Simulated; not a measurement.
Relaxed-ion elastic tensor of ZrO2 in space group Pca2_1 (No. 29; Zr on 4a, O on 4a, O on 4a) in GPa (Voigt order), PBEsol (plane waves, PAW); density 6.08 g/cm³, 11.22 Å³ per atom.

```
     1    2    3     4     5    6
-  ---  ---  ---  ----  ----  ---
1  368  147  112   0.0   0.0  0.0
2  147  376  125   0.0   0.0  0.0
3  112  125  363   0.0   0.0  0.0
4  0.0  0.0  0.0  82.0   0.0  0.0
5  0.0  0.0  0.0   0.0  85.1  0.0
6  0.0  0.0  0.0   0.0   0.0  121
```

Q: Is the crystal mechanically stable?

A: Yes: the smallest eigenvalue of C is 82.0 GPa.

Q: Work out the Voigt, Reuss and Hill averages.

A: K_V = 208, K_R = 208, K_H = 208; G_V = 106, G_R = 102, G_H = 104 GPa.

Q: Give Young's modulus, Poisson's ratio, Pugh's ratio and the universal anisotropy index.

A: E = 9KG/(3K + G) = 268 GPa; ν = 0.29; K/G = 2.00 (ductile by the Pugh limit of 1.75); A_U = 5G_V/G_R + K_V/K_R − 6 = 0.18.

Q: Estimate the sound speeds and the Debye temperature.

A: v_l = √((K + 4G/3)/ρ) = 7550 m/s, v_t = √(G/ρ) = 4140 m/s, mean 4610 m/s; Θ = (h/k)(3n/4πV)^(1/3) v_m = 614 K.

Q: Solve the Christoffel equation for the three sound speeds along x, y, z.

A: Eigenvalues of C_ijkl n_j n_l equal ρv² (piezoelectric stiffening left out). In km/s, slowest first: x 3.74, 4.47, 7.78; y 3.67, 4.47, 7.86; z 3.67, 3.74, 7.73.

Q: How much does each axis shrink under pressure?

A: Linear compressibilities β_i = Σ_j S_ij (j = 1 to 3): x 1.6, y 1.4, z 1.8 per TPa.

Symmetry was held in the PBEsol relaxation. No spin polarisation was allowed.

Potentials: the earlier of the program's two PAW sets. The files were generated under PBE; for other functionals the program regenerates the frozen cores, and for LDA and PBEsol the local potential too.
